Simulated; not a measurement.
Here is the system:

AlBN₂:
```cif
data_Al4B4N8
_chemical_formula_sum 'Al4 B4 N8'
_space_group_name_H-M_alt 'I-42d'
_space_group_IT_number 122
_space_group_name_Hall 'I -4 2bw'
_cell_length_a 4.08751
_cell_length_b 4.08751
_cell_length_c 7.61718
_cell_angle_alpha 90.000
_cell_angle_beta 90.000
_cell_angle_gamma 90.000
loop_
_atom_site_label
_atom_site_type_symbol
_atom_site_symmetry_multiplicity
_atom_site_Wyckoff_symbol
_atom_site_fract_x
_atom_site_fract_y
_atom_site_fract_z
_atom_site_occupancy
Al1 Al 4 a 0.00000 0.00000 0.00000 1
B1 B 4 b 0.00000 0.00000 0.50000 1
N1 N 8 d 0.25000 0.19315 0.37500 1
```
(The calculation used a cell of 8 atoms; values per cell refer to that cell.)

This is the PBEsol-relaxed structure.

Question: All from DFT-PBEsol with PAW potentials, unless another level is named. Estimate the static dielectric constant ε0 (ions relaxed, cell fixed).

Answer: 8.85 (xx = yy), 10.5 (zz).

Question: Give the Born charges (a third of the trace).

Answer: Al +2.68, B +2.09, N -2.38 e.

Question: Give the electronic dielectric constant ε∞ (DFPT).

Answer: 4.84 (xx = yy), 4.93 (zz).

The start of the workflow was typed in or built on a structure type; neither database checked (COD, Materials Project) lists it. Its standing as an ambient phase is unchecked. Symmetry was held in the PBEsol relaxation; of distortions, only those at the zone centre were tested.

Potentials: the earlier of the program's two PAW sets. The files were generated under PBE; for other functionals the program regenerates the frozen cores, and for LDA and PBEsol the local potential too.
